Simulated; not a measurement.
Rb2NbF6:
Space group P-3m1 (No. 164); a = b = 6.155 Å, c = 4.614 Å, α = β = 90.00°, γ = 120.00°

```csv
atom,site,symmetry,x,y,z
Rb,2d,3m.,0.6667,0.3333,0.2969
Nb,1a,-3m.,0.0000,0.0000,0.0000
F,6i,.m.,0.1603,0.3206,0.2194
```
The run is spin-polarised.

Relaxed at zero pressure with the unnamed program at the r²SCAN level (PAW).

Task: The volume is lowered by 3 % and shape and atoms relax at that volume. What pressure results, and how do the axes share the change?

Result: 1.0 GPa; a -1.0 %, b -1.0 %, c -1.1 %; the energy rises by 1 meV/atom.

Task: The gap sampled on the k-mesh is 0.78 eV before. And after?

Result: 0.76 eV.

Task: Give the new structure.

Result: 
Space group P-3m1 (No. 164); a = b = 6.096 Å, c = 4.562 Å, α = β = 90.00°, γ = 120.00°

```
atom  site  symmetry       x       y       z
----  ----  --------  ------  ------  ------
Rb      2d       3m.  0.6667  0.3333  0.2952
Nb      1a      -3m.  0.0000  0.0000  0.0000
F       6i       .m.  0.1616  0.3232  0.2218
```

The phase is kept; no other phase was compared at this pressure.

The workflow started from a Materials Project entry (that database holds measured and hypothetical structures alike); the Crystallography Open Database files this formula in space group No. 164, but the cells were not matched. Its standing as an ambient phase is unchecked. The cell was relaxed with r²SCAN under the symmetry of its start; whether a distortion lowers the energy is not shown. Magnetic state: ferromagnetic, which is not the lowest found: of 4 collinear orders compared on coarse meshes, two antiferromagnetic ones came out very slightly lower in energy, near enough to count as a tie, and with wider gaps (0.90 eV against 0.80 eV for the ferromagnet). Other orbital occupations within this spin state were not tried. No Hubbard U is applied. Scalar-relativistic: spin–orbit coupling is off unless named, which matters more the heavier the elements.

Potentials: the later of the program's two PAW sets.
